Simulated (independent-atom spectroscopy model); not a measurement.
Neutron scattering length density of InCl₂

Material: InCl₂, density 3.244 g/cm³ (from a DFT-relaxed cell). Computed from tabulated neutron scattering lengths and cross sections; absorption goes as the wavelength, and magnetic scattering is left out. The compound holds a resonant absorber, so the scattering length and the 1/v rule are uncertain.

Wavelength 4.75 Å.

```
Scattering length density                                : 2.44 × 10⁻⁶ Å⁻²
Absorption coefficient                                   : 7.25 cm⁻¹
Incoherent coefficient                                   : 0.117 cm⁻¹
N × coherent cross section (no crystal structure)        : 0.264 cm⁻¹
1/e length, absorption and incoherent                    : 1.36 mm
X-ray scattering length density at Cu Kα (rₑNΣf₁, Henke) : 24.9 × 10⁻⁶ Å⁻²
```
